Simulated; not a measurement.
The slice is one period of a {110} plane through atoms; its size isn't given.

The numbers are results of r2SCAN (plane waves to 500 eV, PAW, scalar-relativistic), not measurements. Near the nuclei the fields are pseudised (PAW); where an atom keeps semicore shells as valence, they peak there.

```
|9999886644221111112244668899|
|8888775533111100111133557788|
|6666553322110000001122335566|
|4444332211000000000011223344|
|3333221111000000000011112233|
|3333222211000000000011222233|
|5544443322110000001122334444|
|6666554422111100111122445566|
|7777664433221111112233446677|
|8877665533221111112233556677|
|7777664433221111112233446677|
|6666554422111100111122445566|
|5544443322110000001122334444|
|3333222211000000000011222233|
|3333221111000000000011112233|
|4444332211000000000011223344|
|6666553322110000001122335566|
|8888775533111100111133557788|
|9999886644221111112244668899|
|9999886644221111112244668899|
```
Scale: ten equal steps from -1.34 (start of '0') to 1.42 (end of '9'), in the order '0123456789'. Values: log₁₀ of the valence density in e/Å³. The map has 14 points along u (two characters each, u = 0 at the left) and 20 along v (v = 0 in the bottom row). The scale is logarithmic, as a density can span decades between atoms and voids.

```
|xxxx**==::          ::==**xx|
|xx**++==..          ..==++**|
|++++--::..          ..::--++|
|::::....              ....::|
|                            |
|++==--::..          ..::--==|
|@@@@%%**--..      ..--**%%@@|
|xx@@@@%%++..      ..++%%@@@@|
|xxxx@@@@**::      ::**@@@@xx|
|xxxxxx@@##::      ::##@@xxxx|
|xxxx@@@@**::      ::**@@@@xx|
|xx@@@@%%++..      ..++%%@@@@|
|@@@@%%**--..      ..--**%%@@|
|++==--::..          ..::--==|
|                            |
|::::....              ....::|
|++++--::..          ..::--++|
|xx**++==..          ..==++**|
|xxxx**==::          ::==**xx|
|xxxxxx++::..      ..::++xxxx|
```
Scale: ten equal steps from 0.03 (start of ' ') to 0.81 (end of '@'), in the order ' .:-=+*#%@'. Values: electron localisation function (ELF). The map has 14 points along u (two characters each, u = 0 at the left) and 20 along v (v = 0 in the bottom row). Points within 0.5 Å of a nucleus are blanked (x), as the pseudised field means little there.

Q: Which relaxed crystal do these maps come from?
(A) YN (rock salt)
(B) KI (rock salt)
(C) CdO (rock salt)

A: C, CdO (rock salt). Atoms on the slice: O at (0.00, 0.50); Cd at (0.00, 0.00)

All were relaxed with their symmetry unable to fall. Spin-orbit coupling is left out. YN is run without spin polarisation.
